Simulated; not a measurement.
Ga2O3:
```
CELL_PARAMETERS angstrom
      3.03105     0.00000     0.00000
     -1.51553     2.62497     0.00000
      0.00000     0.00000    35.00000
ATOMIC_POSITIONS crystal
  O  0.66667 0.33333 0.43639
  Ga 0.00000 0.00000 0.45571
  O  0.00000 0.00000 0.50646
  Ga 0.33333 0.66667 0.54348
  O  0.66667 0.33333 0.56361
```
Free-standing layer in the xy plane with vacuum along z and no interaction between images.

Relaxed with r²SCAN+D4. Special points in fractions of this cell's reciprocal vectors: Γ (0.000, 0.000, 0.000); M (0.500, 0.000, 0.000); K (0.333, 0.333, 0.000).

Question: List the band energies nearest the valence-band maximum at these points for r²SCAN+D4 in a plane-wave PAW code.

Answer: In eV from the valence-band maximum; about four levels below and three above (degenerate sets whole), none deeper than 8.9 eV; … stands for higher levels left out; points with the same levels are listed once.

| k | below | above |
|---|---|---|
| Γ | -0.72 -0.72 -0.36 -0.36 | 2.07 … |
| M | -2.28 -2.26 -0.41 -0.22 | 5.43 … |
| K | -2.59 -2.41 -1.54 0.00 | … |

Space group P3m1 (polar In2Se3 (zinc-blende-like)-type). The layer was typed in or built on a layer type; whether it exists free-standing was not checked. The r²SCAN+D4 relaxation kept the symmetry of its start; whether a distortion lowers the energy is not shown. Scalar-relativistic: spin–orbit coupling is off unless named, which matters more the heavier the elements.

Potentials: the later of the program's two PAW sets.
